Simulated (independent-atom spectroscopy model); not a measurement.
Calculated for a thin film: kinematic factor at the mean atomic weight, Rutherford cross section in the laboratory frame with L'Ecuyer screening, area = atoms × cross section. Energy loss, isotope splitting and nuclear resonances are left out, resolution is ideal, and atoms about as light as the ion give no peak. Conditions: 0.3 MeV ¹H ions, scattering angle 160°.

Task: Which composition gives this spectrum?

| energy (keV) | relative intensity |
| --- | --- |
| 290.0 | 100.0 |
| 291.7 | 19.9 |
| 294.1 | 70.5 |

In this model the signal per atom, relative to the largest, is 0.405 for the peak at 290.0, 0.563 for the peak at 291.7, 1.00 for the peak at 294.1.

A. CeInPt₄
B. CeIn₇Pt₂
C. CeInPt
D. Ce₂InPt₂

Result: B. Assignments: 290.0 In, 291.7 Ce, 294.1 Pt. Intensity over signal per atom gives In 100.0/0.405 ≈ 250, Ce 19.9/0.563 ≈ 35, Pt 70.5/1.00 ≈ 71, in the ratio 7 : 1 : 2.
